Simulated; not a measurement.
Q: Yb (fcc (Cu type), Fm-3m) is relaxed with DFT-r²SCAN with PAW potentials. What lattice parameters of the conventional cell result?

A: a = 5.196 Å.

Its a lies well below the tabulated measurement of 5.49 Å. The 4f shell stays nearly full (13.8 electrons) and without a moment, as in divalent ytterbium, so the short a doesn't come from a full change to trivalent ytterbium.

Symmetry was held in the r²SCAN relaxation. The workflow began spin-polarised and lost its moments. The volume moved by -15 % from the start of the relaxation. The 4f shell is in the valence. No Hubbard U is applied. Spin–orbit coupling is left out wherever it is not named.

Potentials: the earlier of the program's two PAW sets. The files were generated under PBE; for other functionals the program regenerates the frozen cores, and for LDA and PBEsol the local potential too.
